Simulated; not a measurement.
Given:

LiF:
```cif
data_F2Li2
_chemical_formula_sum 'Li2 F2'
_space_group_name_H-M_alt 'P63/mmc'
_space_group_IT_number 194
_space_group_name_Hall '-P 6c 2c'
_cell_length_a 3.28016
_cell_length_b 3.28016
_cell_length_c 3.99718
_cell_angle_alpha 90.000
_cell_angle_beta 90.000
_cell_angle_gamma 120.000
loop_
_atom_site_label
_atom_site_type_symbol
_atom_site_symmetry_multiplicity
_atom_site_Wyckoff_symbol
_atom_site_fract_x
_atom_site_fract_y
_atom_site_fract_z
_atom_site_occupancy
Li1 Li 2 d 0.66667 0.33333 0.25000 1
F1 F 2 c 0.33333 0.66667 0.25000 1
```

This is the r²SCAN-relaxed structure.

### Question
All from r²SCAN (plane waves, PAW), unless another level is named. Give the Bader charges.

### Answer
Li +0.91, F -0.91 e.

Space group P6_3/mmc. The start of the workflow was typed in or built on a structure type; neither database checked (COD, Materials Project) lists it. It is not the phase usual at ambient conditions (space group No. 225). Symmetry was held in the r²SCAN relaxation; whether a distortion lowers the energy is not shown.

Potentials: the earlier of the program's two PAW sets. The files were generated under PBE; for other functionals the program regenerates the frozen cores, and for LDA and PBEsol the local potential too.
